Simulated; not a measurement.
Input, command and steps of a relaxation.

```yaml
crystal:
  lattice:
    - [0.0, 3.1640700383, 3.1640700383]
    - [3.1640700383, 0.0, 3.1640700383]
    - [3.1640700383, 3.1640700383, 0.0]
  atoms:
    - { symbol: As, position: [0.25, 0.25, 0.25] }
    - { symbol: As, position: [0.75, 0.75, 0.75] }
    - { symbol: Au, position: [0.0, 0.0, 0.0] }
basis:
  ecutwfc: 420
kpoints:
  mp_grid: { grid: [12, 12, 12] }
hamiltonian:
  xc: pbesol
scf:
  occupations: { method: gaussian, width: 0.1 }
output:
  forces: true
  stress: true
  eigenvalues: true
relax:
  adjacent_minimum: "off"
  f_tol: 0.01
  max_steps: 60
  cell: { stress_tol: 0.1 }
```

```bash
dft run input.yaml --threads 1 --pin off --max-ram 2560MiB --backend cpu --events-out ev --progress --plain --runs-dir out
```

Method: DFT PBEsol, scalar-relativistic, plane waves, PAW.

Of 5 frames 5 are shown, positions in Å and forces in eV/Å; the SCF threshold varies from step to step. Steps run on the plane waves of an earlier cell, with a Pulay correction in the pressure. The basis is chosen afresh for the last frame, the zero of the energies, and at times for earlier ones too; energy and pressure can step there, also at an unchanged geometry. Where two frames share a geometry here, they differ by under 2 meV/atom and 0.3 GPa. The mark taken_back stands on steps that the optimiser undid.

```xyz
3
Lattice="0.0000 3.1641 3.1641 3.1641 0.0000 3.1641 3.1641 3.1641 0.0000" Properties=species:S:1:pos:R:3:forces:R:3 pbc="T T T" step=1 free_energy_over_end_meV_per_atom=4.05 pressure_GPa=-2.49
As    1.5820    1.5820    1.5820    0.0000    0.0000    0.0000
As    4.7461    4.7461    4.7461    0.0000    0.0000    0.0000
Au    0.0000    0.0000    0.0000    0.0000    0.0000    0.0000
3
Lattice="0.0000 3.1062 3.1062 3.1062 0.0000 3.1062 3.1062 3.1062 0.0000" Properties=species:S:1:pos:R:3:forces:R:3 pbc="T T T" step=2 free_energy_over_end_meV_per_atom=6.59 pressure_GPa=3.59 taken_back
As    1.5531    1.5531    1.5531    0.0000    0.0000    0.0000
As    4.6592    4.6592    4.6592    0.0000    0.0000    0.0000
Au    0.0000    0.0000    0.0000    0.0000    0.0000    0.0000
3
Lattice="0.0000 3.1399 3.1399 3.1399 0.0000 3.1399 3.1399 3.1399 0.0000" Properties=species:S:1:pos:R:3:forces:R:3 pbc="T T T" step=3 free_energy_over_end_meV_per_atom=-0.09 pressure_GPa=-0.16
As    1.5699    1.5699    1.5699    0.0000    0.0000    0.0000
As    4.7098    4.7098    4.7098    0.0000    0.0000    0.0000
Au    0.0000    0.0000    0.0000    0.0000    0.0000    0.0000
3
Lattice="0.0000 3.1384 3.1384 3.1384 0.0000 3.1384 3.1384 3.1384 0.0000" Properties=species:S:1:pos:R:3:forces:R:3 pbc="T T T" step=4 free_energy_over_end_meV_per_atom=-0.11 pressure_GPa=0.00
As    1.5692    1.5692    1.5692    0.0000    0.0000    0.0000
As    4.7076    4.7076    4.7076    0.0000    0.0000    0.0000
Au    0.0000    0.0000    0.0000    0.0000    0.0000    0.0000
3
Lattice="0.0000 3.1384 3.1384 3.1384 0.0000 3.1384 3.1384 3.1384 0.0000" Properties=species:S:1:pos:R:3:forces:R:3 pbc="T T T" step=5 free_energy_over_end_meV_per_atom=0.00 pressure_GPa=0.00
As    1.5692    1.5692    1.5692    0.0000    0.0000    0.0000
As    4.7076    4.7076    4.7076    0.0000    0.0000    0.0000
Au    0.0000    0.0000    0.0000    0.0000    0.0000    0.0000
```

The run took 42 s on 1 thread of Arm Neoverse V1 (shared host), peak memory 0.41 GiB.

Spin–orbit coupling is left out, which can shift energies with elements as heavy as these.